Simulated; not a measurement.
ZnS in space group R3m (No. 160; Pearson symbol hR6), PBE (plane waves, PAW). The conduction-band minimum lies at Γ, with 1 equivalent valley. Second derivatives d²E/dk² of the lowest band at one valley (eV·Å²), along Cartesian directions:

```
direction  d²E/dk²
---------  -------
[100]        43.58
[010]        43.58
[001]        47.49
[110]        43.58
[101]        45.55
[011]        45.56
```

Problem. Find the principal effective masses, the density-of-states mass and the conductivity mass.

Solution. Off-diagonal terms follow from H_xy = H[110] − (H_xx + H_yy)/2, and m*/mₑ = 7.620 eV·Å² over each eigenvalue: 0.16, 0.17, 0.17. One valley's DOS mass (m₁m₂m₃)^(1/3) = 0.17, conductivity mass 3/(Σ 1/mᵢ) = 0.17 mₑ.

Problem. What effective density of states Nc follows at 300 K for parabolic valleys?

Solution. Nc = 2.509e19 × 1 × (0.17)^(3/2) ≈ 1.8e18 cm⁻³.

The first step of the workflow began from a Materials Project structure, measured or hypothetical; the Crystallography Open Database files this formula in space group No. 160, but the cells were not matched. It is not the phase usual at ambient conditions (space group No. 186, 216). The PBE relaxation kept the symmetry of its start; whether a distortion lowers the energy is not shown.

Potentials: the later of the program's two PAW sets.

Edges and masses are those of Kohn–Sham bands, whose gap is no quasiparticle gap.
